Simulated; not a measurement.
LiF:
```yaml
crystal:
  lattice:
    - [0.00000, 2.15507, 2.15507]
    - [2.15507, 0.00000, 2.15507]
    - [2.15507, 2.15507, 0.00000]
  atoms:
    - { symbol: Li, position: [0.00000, 0.00000, 0.00000] }
    - { symbol: F, position: [0.25000, 0.25000, 0.25000] }
```

Relaxed with PBEsol. Special points in fractions of this cell's reciprocal vectors: Γ (0.000, 0.000, 0.000); X (0.500, 0.000, 0.500); U (0.625, 0.250, 0.625); K (0.375, 0.375, 0.750); L (0.500, 0.500, 0.500); W (0.500, 0.250, 0.750).

Task: List the band energies nearest the valence-band maximum at these points for PBEsol (plane waves, PAW).

Result: In eV from the valence-band maximum; about four levels below and three above (degenerate sets whole), none deeper than 8.9 eV; … stands for higher levels left out; points with the same levels are listed once.

```csv
k,below,above
Γ,0.00 0.00 0.00,7.68 …
X,-1.40 -0.80 -0.80,10.37 …
U,-1.53 -0.94 -0.62,11.55 …
L,-1.99 -0.26 -0.26,11.72 …
W,-1.45 -0.97 -0.77,11.86 …
```

Space group F-43m (zinc blende). The start of the workflow was typed in or built on a structure type; neither database checked (COD, Materials Project) lists it. It is not the phase usual at ambient conditions (space group No. 225). The cell was relaxed with PBEsol under the symmetry of its start; phonons on a q-mesh show no instability.

Potentials: the earlier of the program's two PAW sets. The files were generated under PBE; for other functionals the program regenerates the frozen cores, and for LDA and PBEsol the local potential too.
